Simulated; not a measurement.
Notes on GaC3

```
Ga C
1.0
     4.84222    0.00000    0.00000
    -2.42111    4.19349    0.00000
     0.00000    0.00000    3.90869
Ga C
2 6
Direct
  0.33330 0.66670 0.25000
  0.66660 0.33330 0.75000
  0.83300 0.66600 0.25000
  0.16700 0.83300 0.75000
  0.33400 0.16700 0.25000
  0.16700 0.33400 0.75000
  0.83300 0.16700 0.25000
  0.66600 0.83300 0.75000
```

The numbers come from plane-wave PAW DFT: r2SCAN, no spin polarisation, 500 eV, 8×8×9 Γ-centred k points, fermi-dirac occupations (width 0.1 eV). Nothing was relaxed.

(1) What happens at the Fermi level?

(2) What do density and ELF say about some of the short contacts?

(3) Are the atoms at rest?

(4) What does the stress say?

Origin: a known structure type with other elements, at an estimated volume, so it need not be a known compound.

## Answers

(1) It is a metal, with about 3.5 states/eV a cell as the mean within 0.25 eV of the Fermi level, mostly C p (77 %).

(2) Ga–C at 2.40 Å: least valence density 0.30 e/Å³ and ELF 0.26 there. C–C at 2.40 Å: least valence density 0.27 e/Å³ and ELF 0.26 there. Both are smooth PAW fields, read partly inside the augmentation spheres.

(3) Nearly at rest: the largest force is 0.028 eV/Å.

(4) The pressure is -11.1 GPa (compression positive), so with the atoms held at these fractions the cell would first shrink. The principal stresses -12.4, -12.4, -8.5 GPa differ, so its shape would change too.

The run behind this (8 atoms in its input) took 80 s of wall time on one thread (processor not recorded). The program was a development build.
